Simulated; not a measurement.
In PBE (plane waves, PAW), BiPt in the NiAs type structure (P6_3/mmc) relaxes to a = 4.429 Å, c = 5.569 Å. Its formation energy from the elements is -0.27 eV/atom, with no fitted shifts.

Electronic character: metallic (no gap).

The first step of the workflow began from a Materials Project structure, measured or hypothetical; the Crystallography Open Database files this formula in space group No. 194, but the cells were not matched. Its standing as an ambient phase is unchecked. Symmetry was held in the PBE relaxation; its stability against distortions is not shown here. No spin polarisation was allowed. Axis ratios of metals converge slowly with the k-mesh, so a and c are less sure than the volume. The references are the lowest solids computed at this level, not always the standard phases. Spin–orbit coupling is left out wherever it is not named.

Potentials: the later of the program's two PAW sets.
